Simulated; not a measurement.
## YRh: atoms shaken at random, then relaxed with the cell

Theory: DFT, PBE, all-electron LAPW, scalar-relativistic.

Command: `dft run input.yaml --threads 1 --pin off --max-ram 2048MiB --backend cpu --events-out ev --progress --plain --runs-dir out` The run took 5.5 min on 1 thread of AMD EPYC 7R43 64-Core Processor (Zen 3), with other jobs on the host.

```yaml
crystal:
  lattice:
    - [3.407, 0.0, 0.0]
    - [0.0, 3.407, 0.0]
    - [0.0, 0.0, 3.407]
  atoms:
    - { symbol: "Y", position: [0.50720009, 0.49327674, 0.50837413] }
    - { symbol: Rh, position: [-0.01139521, -0.01700996, -0.00127887] }
kpoints:
  mp_grid: { grid: [7, 7, 7] }
scf:
  occupations: { method: fermi_dirac, width: 0.05 }
hamiltonian:
  xc: pbe
  pseudopotentials: { kind: all_electron, lapw: { basis_error: 0.001 } }
output:
  forces: true
  stress: true
relax:
  f_tol: 0.01
  max_steps: 80
  cell: {}
```

The cell comes from COD entry 2310893, which wasn't checked; take it as a given geometry. The listed cell was then made from it by scaling, straining or moving an atom.

Each frame lists the cell vectors (Å), then Cartesian positions (Å) and forces (eV/Å). Free energies count from the first step, -222308.2983 eV.

The walk took 5 evaluations in all; steps that aren't listed are left out.

Step 1: E = 0.0 meV, P = 2.84 GPa

```
cell 3.4070 0.0000 0.0000 0.0000 3.4070 0.0000 0.0000 0.0000 3.4070
Y     1.7280    1.6806    1.7320    -0.231  -0.128  -0.120
Rh   -0.0388   -0.0580   -0.0044     0.231   0.128   0.120
```

Step 2:

```
cell 3.4714 -0.0043 -0.0040 -0.0043 3.4725 -0.0022 -0.0040 -0.0022 3.4726
Y     1.7181    1.6885    1.7425
Rh   -0.0010   -0.0379    0.0154
```

Step 3: E = -18.8 meV, P = -0.43 GPa

```
cell 3.4374 -0.0009 -0.0008 -0.0009 3.4385 -0.0005 -0.0008 -0.0005 3.4385
Y     1.7131    1.6792    1.7322    -0.016  -0.009  -0.009
Rh   -0.0096   -0.0422    0.0109     0.016   0.009   0.009
```

(1) Give the energy and forces of step 2.

(2) How does the relaxation end?

Answers

(1) E = -3.6 meV, P = -3.39 GPa
```
Y     1.7181    1.6885    1.7425     0.035   0.018   0.017
Rh   -0.0010   -0.0379    0.0154    -0.035  -0.018  -0.017
```

(2) It converges, with a = 3.434 Å, b = 3.434 Å, c = 3.434 Å, α = 90.00°, β = 90.00°, γ = 90.00° (conventional cell, space group Pm-3m). The last solve (on a basis chosen afresh for the final cell, so its energy is not quite comparable) gives E = -19.1 meV, P = -0.01 GPa:
```
cell 3.4334 -0.0001 -0.0001 -0.0001 3.4338 0.0000 -0.0001 0.0000 3.4338
Y     1.7094    1.6761    1.7290     0.000   0.000   0.000
Rh   -0.0072   -0.0408    0.0122     0.000   0.000   0.000
```
